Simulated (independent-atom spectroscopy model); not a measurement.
Model calculation of the angle-resolved photoelectron peak ratio of a uniform film on a substrate, with effective attenuation lengths from TPP-2M inelastic mean free paths (nominal band gaps) corrected for elastic scattering by the single-scattering albedo, Dirac-Hartree-Slater cross sections, magic-angle geometry in the dipole approximation. Angles are from the surface normal. Film LiNbO₃ (4.18 g/cm³) on MgO (3.58 g/cm³), photon energy 1253.6 eV, peaks Nb 3d5/2 (film) and Mg 2s (substrate).

Attenuation lengths: 1.89 nm for the film peak in the film, 2.06 nm for the substrate peak in the film and 2.41 nm in the substrate.

Q: The model is R = R∞·[1 − exp(−d/(L_f cos θ))]/exp(−d/(L_s cos θ)), with L_f and L_s the lengths of the film and substrate peaks in the film, and R∞ = 2.330 the ratio of the two bulk signals. How thick is the film?

```csv
emission angle (°),film/substrate ratio
0,18.9
10,19.6
20,22.0
30,27.3
40,38.8
45,49.7
50,68.4
55,104
```

A: d = 4.5 nm. At normal emission 1 − exp(−d/L_f) = 0.908 and exp(−d/L_s) = 0.112, which gives R ≈ 18.9.
